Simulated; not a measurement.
Q: Monolayer Ta$_{2}$CF$_{2}$ (M2XT2 MXene (fcc sites)-type, P-3m1 in the vacuum cell, 5 atoms) is relaxed with PBE in a plane-wave PAW code. What in-plane lattice and thickness result?

A: a = 3.207 Å; 4.98 Å between the outermost nuclei.

Electronic character: metallic. Work function: 3.86 eV. Gap with spin–orbit coupling: none. Highest zone-centre frequency: 22.81 THz. Dynamical stability at Γ: no clearly imaginary mode.

The layer was typed in or built on a layer type; whether it exists free-standing was not checked. Symmetry was held in the PBE relaxation. The run is not spin-polarised. As this level gives no gap, phonon frequencies hold no LO–TO term and depend on the k-mesh and smearing (Fermi–Dirac, 0.1 eV here). Scalar-relativistic: spin–orbit coupling is off unless named, which matters more the heavier the elements.

Potentials: the later of the program's two PAW sets.
